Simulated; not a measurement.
A run. Input:

Input:
```yaml
crystal:
  lattice:
    - [0.0, 2.0001293627, 2.0001293627]
    - [2.0001293627, 0.0, 2.0001293627]
    - [2.0001293627, 2.0001293627, 0.0]
  atoms:
    - { symbol: Ag, position: [0.0, 0.0, 0.0] }
kpoints:
  mp_grid: { grid: [18, 18, 18] }
basis: { xc_grid: 2 }
hamiltonian:
  xc: lda
  pseudopotentials: { kind: paw }
scf:
  occupations: { method: gaussian, width: 0.1 }
relax:
  f_tol: 0.002
  max_steps: 60
  cell: { stress_tol: 0.015 }
output: { eigenvalues: true }
```

Output (shortened):

```
Pseudopotential: Ag, paw, valence charge 19
Functional definition: SPW92
Crystal: 1 atoms, lattice volume = 16.003 Å³
Basis set: ecut = 420 eV, 331 PW (Γ), exchange–correlation on 40×40×40 points (8 copies of the dense FFT grid, shifted against one another)
Bands: 14, of which v1, the nominal top of the filled ones, is band 10 counted from 1 (9 counted from 0)
Symmetry: 48 space group operations
Space group: Fm-3m (ITA 225), of the structure as read, at distance tolerance 2.5e-5 Å
k-points: 195 of 5832
SCF iter   1: F=—  HF=-7458.163523 eV  |F-HF|=—  |Δ(HF+E_count)|=         —  Δρ=1.36e-2  dr2=2.43e-2  ethr=1.77e-3  ⟨swp⟩=4.6  Hψ=13535  notcnv=0
preconditioner: auto → none
SCF iter   2: F=—  HF=-7458.156681 eV  |F-HF|=—  |Δ(HF+E_count)|=   6.84e-3  Δρ=6.48e-3  dr2=3.94e-3  ethr=1.28e-4  ⟨swp⟩=2.7  Hψ=6607  notcnv=0  defer=79
SCF iter   3: F=—  HF=-7458.155437 eV  |F-HF|=—  |Δ(HF+E_count)|=   1.24e-3  Δρ=2.05e-3  dr2=1.34e-4  ethr=2.07e-5  ⟨swp⟩=2.1  Hψ=3769  notcnv=0  defer=79
SCF iter   4: F=—  HF=-7458.155392 eV  |F-HF|=—  |Δ(HF+E_count)|=   4.53e-5  Δρ=1.37e-4  dr2=2.49e-6  ethr=7.07e-7  ⟨swp⟩=2.0  Hψ=2990  notcnv=0  defer=79
SCF iter   5: F=—  HF=-7458.155406 eV  |F-HF|=—  |Δ(HF+E_count)|=   1.46e-5  Δρ=1.72e-5  dr2=3.18e-8  ethr=1.31e-8  ⟨swp⟩=2.0  Hψ=3693  notcnv=0  defer=79
SCF iter   6: F=-7458.155406 eV  HF=-7458.155406 eV  |F-HF|=3.39e-10  |Δ(HF+E_count)|=   7.50e-9  Δρ=1.98e-6  dr2=4.34e-10  ethr=1.67e-10  ⟨swp⟩=3.2  Hψ=9268  notcnv=0
SCF 1 converged in 6 iterations: F = -7458.155406 eV  dr2 = 4.34e-10
relax step   1: F+E_penalty+E_count = -7458.15540611 eV  Δ(F+E_penalty+E_count) = +0.000e0 eV  max|allowed force component| = 0.000e0 eV/Å  Δτ_max = 0.0000 Å  P = +0.163 GPa  Ω = 16.003 Å³  (6 SCF iters, dr2 threshold 1.00e-7 eV, accepted)
Crystal: 1 atoms, lattice volume = 16.036 Å³
iter 1 solved again at ethr=3.42e-8 eV; its pass at ethr=3.10e-3 eV (dr2=6.50e-6 eV) is discarded
SCF iter   1: F=—  HF=-7458.155408 eV  |F-HF|=—  |Δ(HF+E_count)|=         —  Δρ=2.12e-4  dr2=7.83e-6  ethr=3.42e-8  ⟨swp⟩=2.2  Hψ=17013  notcnv=0
preconditioner: auto → none
SCF iter   2: F=—  HF=-7458.155406 eV  |F-HF|=—  |Δ(HF+E_count)|=   1.97e-6  Δρ=1.27e-4  dr2=1.31e-6  ethr=3.42e-8  ⟨swp⟩=2.0  Hψ=3835  notcnv=0
SCF iter   3: F=—  HF=-7458.155405 eV  |F-HF|=—  |Δ(HF+E_count)|=   4.25e-7  Δρ=3.69e-5  dr2=9.96e-8  ethr=6.88e-9  ⟨swp⟩=2.4  Hψ=4098  notcnv=0
SCF iter   4: F=-7458.155405 eV  HF=-7458.155405 eV  |F-HF|=6.73e-11  |Δ(HF+E_count)|=   3.46e-8  Δρ=3.02e-6  dr2=4.74e-10  ethr=3.50e-10  ⟨swp⟩=3.1  Hψ=7253  notcnv=0
SCF 2 converged in 4 iterations: F = -7458.155405 eV  dr2 = 4.74e-10
relax step   2: F+E_penalty+E_count = -7458.15540535 eV  Δ(F+E_penalty+E_count) = +7.632e-7 eV  max|allowed force component| = 0.000e0 eV/Å  Δτ_max = 0.0000 Å  P = -0.126 GPa  Ω = 16.036 Å³  energy of the carried Pulay correction = -4.563e-6 eV  (4 SCF iters, …
Crystal: 1 atoms, lattice volume = 16.022 Å³
iter 1 solved again at ethr=6.63e-9 eV; its pass at ethr=3.10e-3 eV (dr2=1.26e-6 eV) is discarded
SCF iter   1: F=—  HF=-7458.155413 eV  |F-HF|=—  |Δ(HF+E_count)|=         —  Δρ=9.33e-5  dr2=1.51e-6  ethr=6.63e-9  ⟨swp⟩=2.2  Hψ=16984  notcnv=0
preconditioner: auto → none
SCF iter   2: F=—  HF=-7458.155413 eV  |F-HF|=—  |Δ(HF+E_count)|=   3.81e-7  Δρ=5.49e-5  dr2=2.50e-7  ethr=6.63e-9  ⟨swp⟩=2.0  Hψ=3839  notcnv=0
SCF iter   3: F=-7458.155413 eV  HF=-7458.155413 eV  |F-HF|=8.12e-9  |Δ(HF+E_count)|=   8.25e-8  Δρ=1.55e-5  dr2=1.75e-8  ethr=2.08e-10  ⟨swp⟩=2.7  Hψ=9852  notcnv=0
SCF 3 converged in 3 iterations: F = -7458.155413 eV  dr2 = 1.75e-8
relax step   3: F+E_penalty+E_count = -7458.15541302 eV  Δ(F+E_penalty+E_count) = -7.669e-6 eV  max|allowed force component| = 0.000e0 eV/Å  Δτ_max = 0.0000 Å  P = -0.001 GPa  Ω = 16.022 Å³  energy of the carried Pulay correction = -2.576e-6 eV  (3 SCF iters, …
Crystal: 1 atoms, lattice volume = 16.022 Å³
iter 1 solved again at ethr=1.32e-7 eV; its pass at ethr=3.10e-3 eV (dr2=2.52e-5 eV) is discarded
SCF iter   1: F=—  HF=-7458.155418 eV  |F-HF|=—  |Δ(HF+E_count)|=         —  Δρ=1.46e-5  dr2=1.67e-8  ethr=1.32e-7  ⟨swp⟩=2.5  Hψ=19928  notcnv=0
preconditioner: auto → none
SCF iter   2: F=—  HF=-7458.155415 eV  |F-HF|=—  |Δ(HF+E_count)|=   2.09e-6  Δρ=7.42e-6  dr2=3.13e-9  ethr=8.81e-11  ⟨swp⟩=2.0  Hψ=4010  notcnv=0
SCF iter   3: F=—  HF=-7458.155415 eV  |F-HF|=—  |Δ(HF+E_count)|=  4.21e-10  Δρ=3.23e-6  dr2=1.50e-9  ethr=1.65e-11  ⟨swp⟩=2.0  Hψ=4584  notcnv=0
SCF iter   4: F=—  HF=-7458.155415 eV  |F-HF|=—  |Δ(HF+E_count)|=  4.81e-10  Δρ=2.86e-7  dr2=2.56e-12  ethr=7.90e-12  ⟨swp⟩=2.1  Hψ=3742  notcnv=0
SCF iter   5: F=—  HF=-7458.155415 eV  |F-HF|=—  |Δ(HF+E_count)|=  3.64e-12  Δρ=1.33e-7  dr2=1.99e-12  ethr=1.00e-12  ⟨swp⟩=4.1  Hψ=9154  notcnv=0
SCF iter   6: F=-7458.155415 eV  HF=-7458.155415 eV  |F-HF|=3.64e-12  |Δ(HF+E_count)|=    0.00e0  Δρ=7.50e-9  dr2=1.61e-15  ethr=1.00e-12  ⟨swp⟩=2.7  Hψ=9766  notcnv=0
SCF 4 converged in 6 iterations: F = -7458.155415 eV  dr2 = 1.61e-15
relax step   4: F+E_penalty+E_count = -7458.15541549 eV  Δ(F+E_penalty+E_count) = -2.472e-6 eV  max|allowed force component| = 0.000e0 eV/Å  Δτ_max = 0.0000 Å  P = -0.001 GPa  Ω = 16.022 Å³  stress off target by 5.61e-4 GPa  SCF on the basis re-selected at …
basis re-selected at this cell: Δ(F+E_penalty+E_count) = -2.472e-6 eV, ΔP = +0.000 GPa vs the last step
SCF converged after 6 iterations
Stability not checked: this state was not tested for a lower state beside it, because too few of the mixer's solves of this state at the end of the SCF gave a …
Free energy (F): -7458.155415 eV
Harris-Foulkes:  -7458.155415 eV  (|F-HF|=3.64e-12)
Internal energy: -7458.154460 eV  (E = F + TS)
E sigma→0 (E₀):  -7458.154938 eV
Entropy (-TS):   -0.000956 eV (-0.956 meV/atom)
Fermi energy:    18.382583 eV
--- Per-component energies (eV) ---
  E_band       = -215.942572
  E_kinetic    = 528.355810
  E_local      = -2100.207497  (includes V_loc(G=0)·N_el)
  E_nonlocal   = 86.197088
  E_hartree    = 958.978993
  E_xc         = -184.326913
  E_vxc        = -235.450517  (∫ρ·V_xc dr)
  E_paw        = -3770.059250  (= ΣΔE_a)
  E_vpaw       = -412.795685  (= ΣTr[D̂ρ^β])
  E_aug_tail   = 0.000244  (compensation charges beyond the density's cutoff)
  E_ewald      = -2977.817742
  E_core_change = 0.724807  (= ΣΔE_core)
  E_smearing   = -0.000956  (= −TS)
  E_closure    = 0.000000  (closes the sum)
  Σ components = -7458.155415   (vs F -7458.155415, Δ=0.00e0)
  [band-id]    e_kinetic+e_local+e_nonlocal+2·e_hartree+e_vxc+e_vpaw+e_augmentation_tail = -215.942571   (vs E_band -215.942572, Δ=1.21e-6)
--- Forces (eV/Å), atoms counted from 1 ---
  atom   1  Ag     0.00000000     0.00000000     0.00000000
  max |Σ_I F_I| component: 0.0 eV/Å
--- Stress (GPa, compression-positive) ---
       -0.000561       0.000000       0.000000
        0.000000      -0.000561       0.000000
        0.000000       0.000000      -0.000561
  P = ⅓ Tr σ = -0.0006 GPa (-0.006 kbar)
--- Band table (eV; the first three rows and the last of 195) ---
  k-point 0: bands = ["-73.4984", "-36.9313", "-36.9313", "-36.9313", "10.0772", "13.4254", "13.4254", "13.4254", "14.6053", "14.6053", "34.4107", "38.2715", "38.2715", "38.2715"]
  k-point 1: bands = ["-73.4977", "-36.9378", "-36.9323", "-36.9323", "10.1794", "13.3991", "13.4557", "13.4557", "14.5930", "14.5930", "34.4590", "37.4804", "38.3385", "38.3385"]
  k-point 2: bands = ["-73.4957", "-36.9563", "-36.9350", "-36.9350", "10.4750", "13.3364", "13.5346", "13.5346", "14.5686", "14.5686", "34.3779", "36.0180", "38.5148", "38.5148"]
  k-point 194: bands = ["-73.4672", "-37.0831", "-37.0623", "-37.0135", "12.3762", "12.8187", "13.4035", "14.6344", "15.7402", "23.8621", "25.2888", "25.6785", "27.0526", "40.6132"]
--- Relaxed structure (3 steps of the walk, 3 accepted, 1 SCFs on fresh bases) ---
  F+E_penalty+E_count = -7458.15541549 eV   max|allowed force component| = 0.000e0 eV/Å   (the final SCF, on the basis selected at the relaxed cell)
  cell:  # Å, volume = 16.0218 Å³
    - [0.0, 2.000908239665131, 2.000908239665131]
    - [2.000908239665131, 0.0, 2.000908239665131]
    - [2.000908239665131, 2.000908239665131, 0.0]
  atoms:
    - { symbol: Ag, position: [0.0, 0.0, 0.0] }
```

Cost: around 14 core-seconds (rough) on shared cores.

The LDA relaxation kept the symmetry of its start. No spin polarisation was allowed. Scalar-relativistic: spin–orbit coupling is off unless named, which matters more the heavier the elements.

Potentials: the later of the program's two PAW sets.

The program is a plane-wave DFT code.
